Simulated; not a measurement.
NbO₂:
```cif
data_Nb2O4
_chemical_formula_sum 'Nb2 O4'
_space_group_name_H-M_alt 'P42/mnm'
_space_group_IT_number 136
_space_group_name_Hall '-P 4n 2n'
_cell_length_a 4.96781
_cell_length_b 4.96781
_cell_length_c 2.91216
_cell_angle_alpha 90.000
_cell_angle_beta 90.000
_cell_angle_gamma 90.000
loop_
_atom_site_label
_atom_site_type_symbol
_atom_site_symmetry_multiplicity
_atom_site_Wyckoff_symbol
_atom_site_fract_x
_atom_site_fract_y
_atom_site_fract_z
_atom_site_occupancy
Nb1 Nb 2 a 0.00000 0.00000 0.00000 1
O1 O 4 f 0.28869 0.28869 0.00000 1
```

Relaxed at zero pressure with PBE (plane waves, PAW).

The volume is lowered by 9 % and shape and atoms relax at that volume. What pressure results, and how do the axes share the change?

27.4 GPa; a -2.8 %, b -2.8 %, c -3.7 %; the energy rises by 84 meV/atom.

Give the new structure.


Space group P4₂/mnm (No. 136); a = b = 4.830 Å, c = 2.803 Å, α = β = γ = 90.00°

```json
[
 {"atom": "Nb", "site": "2a", "symmetry": "m.mm", "x": "0.0000", "y": "0.0000", "z": "0.0000"},
 {"atom": "O", "site": "4f", "symmetry": "m.2m", "x": "0.2859", "y": "0.2859", "z": "0.0000"}
]
```

The phase is kept; no other phase was compared at this pressure.

Space group P4_2/mnm (rutile). Its axis ratio c/a = 0.59 departs by over 6 % from that of the usual cell of this phase: another minimum, or an error of the functional. Symmetry was held in the PBE relaxation; its stability against distortions is not shown here. The run is not spin-polarised.

Potentials: the later of the program's two PAW sets.
